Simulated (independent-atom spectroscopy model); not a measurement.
## X-ray fluorescence of MgF₂

Material: MgF₂, density 3.15 g/cm³ (nominal value). Calculated with the Sherman equation for a thick sample under monochromatic light: primary fluorescence only, ideal detector. Only a fixed set of main lines is modelled (Kα, Kβ; from Sc Lℓ, Lη, Lα, Lβ1-4,6,15, Lγ1-3; from Gd Mα and Mβ, which are rough), and Siegbahn partners within 80 eV are merged at their weighted mean. Lines under 1 keV or 0.3 % are left out.

Input settings:

```yaml
task: "xrf"
elements: ["Mg", "F"]
counts: [1, 2]
density: 3.15   # g/cm^3
photon_energy: 30.0   # keV
incidence_angle: 45   # deg
take_off_angle: 45   # deg
```

Conditions: 30 keV photons, incidence 45°, take-off 45° from the surface.

```
energy (keV)  assignment  relative intensity  depth (μm)
       1.254    Mg Kα1,2               100.0         1.1
```

The depth is the 1/e sampling depth of each line in this geometry.

No peak is listed for F: its lines are not excited, lie outside the range or fall under the cut.
